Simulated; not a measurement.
# Fe structure problem

Space group Fd-3m, origin choice 1 (No. 227); a = 4.8729 Å, b = 4.8729 Å, c = 4.8729 Å, α = 90.00°, β = 90.00°, γ = 90.00°

| atom | site | symmetry | x | y | z |
|---|---|---|---|---|---|
| Fe | 8a | -43m | 0.0000 | 0.0000 | 0.0000 |

Task: Which reflections appear in the electron diffraction pattern down [101]?

Result: one of each Friedel pair, out to 0.89 1/Å (kinematic intensities, thin crystal, no double diffraction; above 0.5 % of the strongest):

```csv
hkl,g (1/Å),d (Å),I (%)
1 1 -1,0.355,2.813,100
1 -1 -1,0.355,2.813,100
2 0 -2,0.580,1.723,84
1 3 -1,0.681,1.469,31
1 -3 -1,0.681,1.469,31
040,0.821,1.218,41
3 1 -3,0.895,1.118,17
3 -1 -3,0.895,1.118,17
```

The structure was relaxed: PBE, not spin-polarised, no dispersion term. These elements were put into this structure type; it need not be a real phase. By spglib and pymatgen, symprec 0.01 Å.
